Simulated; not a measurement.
Input:

MgZn3S4:
```yaml
crystal:
  lattice:
    - [6.27678, 0.00000, 0.00000]
    - [0.00000, 3.83276, 0.00000]
    - [-0.00499, 0.00000, 6.66041]
  atoms:
    - { symbol: Mg, position: [0.49991, 0.00000, 0.66631] }
    - { symbol: Zn, position: [0.49946, 0.50000, 0.16726] }
    - { symbol: Zn, position: [0.99991, 0.50000, 0.83684] }
    - { symbol: Zn, position: [0.99911, 0.00000, 0.32930] }
    - { symbol: S, position: [0.11099, 0.00000, 0.66497] }
    - { symbol: S, position: [0.12733, 0.50000, 0.16722] }
    - { symbol: S, position: [0.63122, 0.50000, 0.84497] }
    - { symbol: S, position: [0.62817, 0.00000, 0.32303] }
```

This is the PBEsol-relaxed structure. Cartesian axes are those of the cell as given.

### Question
All from DFT-PBEsol with PAW potentials, unless another level is named. Estimate the electronic dielectric constant ε∞ (DFPT).

### Answer
5.56 (xx), 5.53 (yy), 5.47 (zz).

### Question
And the Born charges (a third of the trace)?

### Answer
Mg +1.94, Zn +1.90 to +1.96, S -2.00 to -1.87 e.

### Question
And the static dielectric constant ε0 (ions relaxed, cell fixed)?

### Answer
8.62 (xx), 8.31 (yy), 8.23 (zz).

### Question
What about the largest static χ(2) component?

### Answer
15 pm/V in magnitude (xxx).

Space group Pm. The first step of the workflow began from a Materials Project structure, measured or hypothetical; the Crystallography Open Database copy checked does not list it. With Mg and Zn taken as one species the cell has the higher symmetry P6_3mc, so it may be an ordered model of a mixed-site phase. Its standing as an ambient phase is unchecked. The cell was relaxed with PBEsol under the symmetry of its start; of distortions, only those at the zone centre were tested.

Potentials: the later of the program's two PAW sets.
